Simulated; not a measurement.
NbC (rock salt)

```
CELL_PARAMETERS angstrom
      0.00000     2.24093     2.24093
      2.24093     0.00000     2.24093
      2.24093     2.24093     0.00000
ATOMIC_POSITIONS crystal
  C  0.00000 0.00000 0.00000
  Nb 0.50000 0.50000 0.50000
```

Two-dimensional scan of atom 1 (C, nearest neighbour Nb at 2.241 Å; its periodic images, 3.2 Å or more away, move with it): u runs along (1.000, 0.000, 0.000), v along (0.000, 0.000, 1.000) (Cartesian). Cell and other atoms are fixed.

Level of theory: r2SCAN (plane waves to 500 eV, PAW, scalar-relativistic). k mesh 14×14×14 (Γ-centred), Fermi-Dirac smearing 0.05 eV. Energies are smeared free energies. With partly filled bands, energies and forces of such displacements shift with the k mesh and the smearing. Fu and Fv are the components of the force on the atom. NbC is run without spin polarisation. NbC was relaxed with its symmetry unable to fall. ΔE is measured from the undisplaced structure. Axes are in Å.

ΔE (meV/cell), with u across and v down:

| v \ u | -0.340 | -0.227 | -0.113 | 0.000 | 0.113 | 0.227 | 0.340 |
|---|---|---|---|---|---|---|---|
| -0.340 | 1153 | 860 | 711 | 665 | 711 | 860 | 1153 |
| -0.227 | 860 | 520 | 335 | 275 | 335 | 520 | 860 |
| -0.113 | 711 | 335 | 131 | 65 | 131 | 335 | 711 |
| 0.000 | 665 | 275 | 65 | 0 | 65 | 275 | 665 |
| 0.113 | 711 | 335 | 131 | 65 | 131 | 335 | 711 |
| 0.227 | 860 | 520 | 335 | 275 | 335 | 520 | 860 |
| 0.340 | 1153 | 860 | 711 | 665 | 711 | 860 | 1153 |

Fv (eV/Å), with u across and v down:

```tsv
v \ u	-0.340	-0.227	-0.113	0.000	0.113	0.227	0.340
-0.340	3.41	3.87	4.21	4.38	4.21	3.87	3.41
-0.227	1.85	2.25	2.50	2.58	2.50	2.25	1.85
-0.113	0.85	1.07	1.17	1.17	1.17	1.07	0.85
0.000	0.00	0.00	0.00	0.00	0.00	0.00	0.00
0.113	-0.85	-1.07	-1.17	-1.17	-1.17	-1.07	-0.85
0.227	-1.85	-2.25	-2.50	-2.58	-2.50	-2.25	-1.85
0.340	-3.41	-3.87	-4.21	-4.38	-4.21	-3.87	-3.41
```

Derived quantities:

| Item | Value |
|---|---|
| Principal force constants in the plane (five-point differences of the forces) | 10.0 eV/Å², isotropic |
| Centre of the map | a minimum |
| Lowest place on the grid | u = 0.000 Å, v = 0.000 Å (0 meV/cell) |
| Highest place on the grid, met at several equal points | u = -0.340 Å, v = -0.340 Å; u = 0.340 Å, v = -0.340 Å; u = -0.340 Å, v = 0.340 Å; u = 0.340 Å, v = 0.340 Å (1153 meV/cell) |

(For displaced atoms, the force is minus the slope of the energy, and its curvature is a force constant, which sets phonon frequencies.)
